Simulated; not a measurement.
MgSe:
```yaml
crystal:
  lattice:
    - [0.00000, 2.73275, 2.73275]
    - [2.73275, 0.00000, 2.73275]
    - [2.73275, 2.73275, 0.00000]
  atoms:
    - { symbol: Mg, position: [0.50000, 0.50000, 0.50000] }
    - { symbol: Se, position: [0.00000, 0.00000, 0.00000] }
```

Relaxed with HSE06. Special points in fractions of this cell's reciprocal vectors: Γ (0.000, 0.000, 0.000); X (0.500, 0.000, 0.500); U (0.625, 0.250, 0.625); K (0.375, 0.375, 0.750); L (0.500, 0.500, 0.500); W (0.500, 0.250, 0.750).

Problem. List the band energies nearest the valence-band maximum at these points for HSE06 in a plane-wave PAW code.

Solution. In eV from the valence-band maximum; about four levels below and three above (degenerate sets whole), none deeper than 8.9 eV; points with the same levels are listed once.

```csv
k,below,above
Γ,0.00 0.00 0.00,3.55 8.43 8.43 8.43
X,-4.62 -1.93 -1.93,2.66 4.80 13.07
U,-4.08 -3.57 -1.55,3.94 7.26 10.14
L,-5.35 -0.63 -0.63,4.72 7.12 7.12
W,-3.58 -3.58 -2.68,5.51 8.09 8.60 8.60
```

Space group Fm-3m (rock salt). Symmetry was held in the HSE06 relaxation. The hybrid was solved on a coarse mesh, the path and, where they were found, the r²SCAN edge points; its band edges are the extreme levels among these. Spin–orbit coupling is left out wherever it is not named.

Potentials: the later of the program's two PAW sets.
